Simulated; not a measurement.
TlI:
```xyz
2
Lattice="4.2454 0.0000 0.0000 0.0000 4.2454 0.0000 0.0000 0.0000 4.2454" Properties=species:S:1:pos:R:3 pbc="T T T"
Tl     0.0000     0.0000     0.0000
I      2.1227     2.1227     2.1227
```

Relaxed with r²SCAN+D4. Special points in fractions of this cell's reciprocal vectors: Γ (0.000, 0.000, 0.000); X (0.000, 0.500, 0.000); M (0.500, 0.500, 0.000); R (0.500, 0.500, 0.500).

List the band energies nearest the valence-band maximum at these points for r²SCAN+D4 with spin–orbit coupling (plane waves, PAW).

In eV from the valence-band maximum; about four levels below and three above (degenerate sets whole), none deeper than 8.9 eV; points with the same levels are listed once.

| k | below | above |
|---|---|---|
| Γ | -0.72 -0.72 -0.72 -0.72 | 5.14 5.14 6.26 6.26 6.26 6.26 |
| X | -0.14 -0.14 0.00 0.00 | 2.07 2.07 4.54 4.54 |
| M | -2.66 -2.66 -0.31 -0.31 | 4.31 4.31 5.21 5.21 |
| R | -1.57 -1.57 -1.57 -1.57 | 1.20 1.20 2.27 2.27 2.27 2.27 |

Space group Pm-3m (CsCl type). The workflow started from a Materials Project entry (that database holds measured and hypothetical structures alike); the Crystallography Open Database files this formula in space group No. 221, but the cells were not matched. Whether it is the stable phase at ambient conditions was not checked. The r²SCAN+D4 relaxation kept the symmetry of its start; its stability against distortions is not shown here.

Potentials: the later of the program's two PAW sets.
